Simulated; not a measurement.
LiAsF6 (space group R-3)

```yaml
crystal:
  lattice:
    - [2.47187, 1.42713, 4.35750]
    - [-2.47187, 1.42713, 4.35750]
    - [0.00000, -2.85427, 4.35750]
  atoms:
    - { symbol: Li, position: [0.50000, 0.50000, 0.50000] }
    - { symbol: As, position: [0.00000, 0.00000, 0.00000] }
    - { symbol: F, position: [0.88428, 0.65767, 0.22765] }
    - { symbol: F, position: [0.11572, 0.34233, 0.77235] }
    - { symbol: F, position: [0.22765, 0.88428, 0.65767] }
    - { symbol: F, position: [0.77235, 0.11572, 0.34233] }
    - { symbol: F, position: [0.65767, 0.22765, 0.88428] }
    - { symbol: F, position: [0.34233, 0.77235, 0.11572] }
```

The slice is a (1 -1 0 2) plane (indices of the conventional cell) through the point (0.000, 0.000, 0.000) (fractional), spanned by u = [1 0 -1] and v = [010] in vectors of this cell: u (4.94 Å) and v (5.21 Å, at 90° to u). It covers one period; positions are fractions (u, v).

The numbers are results of r2SCAN (plane waves to 500 eV, PAW, scalar-relativistic), not measurements. k mesh 8×8×8. Inside the PAW spheres the values are not all-electron values, and peaks at nuclei hang on which shells count as valence. LiAsF6 was relaxed with its symmetry unable to fall. This structure of LiAsF6 comes from the Materials Project and wasn't matched to a measured cell, so whether it has been observed is unchecked.

Three fields on this plane, each scaled to ten steps between its own extremes (0 low, 9 high; the total valence density on a logarithmic scale, the potential cut 8 eV below its top; x marks points blanked near nuclei; v = 0 in the bottom row):

Map A
```
|xxx98886420013458xx|
|xx99xxx96310134679x|
|9889xxxx84102468999|
|7679xxxx8411369xxx9|
|6557xxxx741147xxxx9|
|64357887521247xxxx9|
|522345543222469xxx8|
|31011222xxxx3578875|
|10000013xxxx3345543|
|0112211xxxxxx112211|
|13455433xxxx3100000|
|35788753xxxx2221101|
|58xxx96422234554322|
|69xxxx7421257887534|
|69xxxx741147xxxx755|
|79xxx9631148xxxx976|
|999986420148xxxx988|
|xx97643101369xxx99x|
|xxx85431002468889xx|
|xxx86654200245668xx|
```

Map B
```
|xxx56788510000013xx|
|xx46xxx98400001344x|
|3348xxxx95000367765|
|3138xxxx9500279xxx7|
|4017xxxx830059xxxx8|
|40058998500059xxxx9|
|500257730000289xxx9|
|30000110xxxx0489997|
|00000000xxxx0046763|
|0001000xxxxxx000100|
|03676400xxxx0000000|
|37999840xxxx0110000|
|59xxx98200003775200|
|49xxxx9500058998500|
|48xxxx950038xxxx710|
|37xxx9720059xxxx831|
|356776300059xxxx843|
|xx44310000489xxx64x|
|xxx31000001588765xx|
|xxx33333100133333xx|
```

Map C
```
|xxx00047899986200xx|
|xx00xxx08999863000x|
|0000xxxx78998741000|
|0000xxxx6788860xxx0|
|1234xxxx667777xxxx0|
|56667335444566xxxx0|
|788876532002450xxx6|
|99988641xxxx1363178|
|99988630xxxx0356789|
|9998762xxxxxx267899|
|99876530xxxx0368899|
|98713631xxxx1468899|
|76xxx05420023567888|
|50xxxx6654445337666|
|10xxxx777766xxxx432|
|00xxx0688876xxxx000|
|000014789987xxxx000|
|xx00036899980xxx00x|
|xxx00268999874000xx|
|xxx00158999985100xx|
```

### Question
Assign the maps to these fields: electron localisation function (ELF); valence electron density; electrostatic potential energy of an electron, from the cell's mean.

### Answer
A is the valence electron density; B is the electron localisation function (ELF); C is the electrostatic potential energy of an electron, from the cell's mean.
